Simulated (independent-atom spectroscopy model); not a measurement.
**X-ray reflectivity of Al / Al₂O₃ / TaN / LiF / Si**

Simulated: specular X-ray reflectivity by Parratt recursion with Névot-Croce roughness and Henke factors; no beam divergence or background; θ is the grazing angle of incidence, not 2θ. Photon energy 6930.3 eV; layers from the top.

```
layer  density (g/cm³)  thickness (nm)  roughness of its top (nm)
   Al             2.51            26.5                       0.94
Al₂O₃             3.38            6.62                       0.67
  TaN            13.84            37.1                       0.99
  LiF              2.4            49.1                        0.1
   Si             2.33       substrate                       0.68
```

```tsv
θ (°)	log₁₀ R
0.06	-0.01
0.07	-0.01
0.08	-0.01
0.09	-0.01
0.1	-0.01
0.11	-0.01
0.12	-0.01
0.13	-0.01
0.14	-0.01
0.15	-0.01
0.16	-0.02
0.17	-0.02
0.18	-0.02
0.19	-0.02
0.2	-0.02
0.21	-0.03
0.22	-0.03
0.23	-0.04
0.24	-0.04
0.25	-0.05
0.26	-0.07
0.27	-0.09
0.28	-0.15
0.29	-0.28
0.3	-0.48
0.31	-0.32
0.32	-0.18
0.33	-0.13
0.34	-0.11
0.35	-0.12
0.36	-0.14
0.37	-0.17
0.38	-0.21
0.39	-0.23
0.4	-0.22
0.41	-0.20
0.42	-0.17
0.43	-0.16
0.44	-0.16
0.45	-0.17
```

Away from its ends the grid shows 2 minima deeper than 0.02 in log₁₀ R, and log₁₀ R is -0.2 at 0.45°.
